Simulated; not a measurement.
In plane-wave PAW r²SCAN, NbSi2 in the hexagonal phase (P6_422; Nb on 3c, Si on 6i) relaxes to a = 4.796 Å, c = 6.578 Å. Against the elements it lies at -0.54 eV/atom, with no fitted shifts.

Electronic character: metallic (no gap). Gap from r²SCAN with spin–orbit coupling: none (metallic).

An equation-of-state fit gives a bulk modulus of 182 GPa. Bader charges are Nb +0.90, Si -0.45 e.

The first step of the workflow began from a Materials Project structure, measured or hypothetical; the Crystallography Open Database files this formula in space group No. 181, but the cells were not matched. Whether it is the stable phase at ambient conditions was not checked. Symmetry was held in the r²SCAN relaxation; its stability against distortions is not shown here. No spin polarisation was allowed. The references are the lowest solids computed at this level, not always the standard phases. Spin–orbit coupling is left out wherever it is not named.

Potentials: the later of the program's two PAW sets.
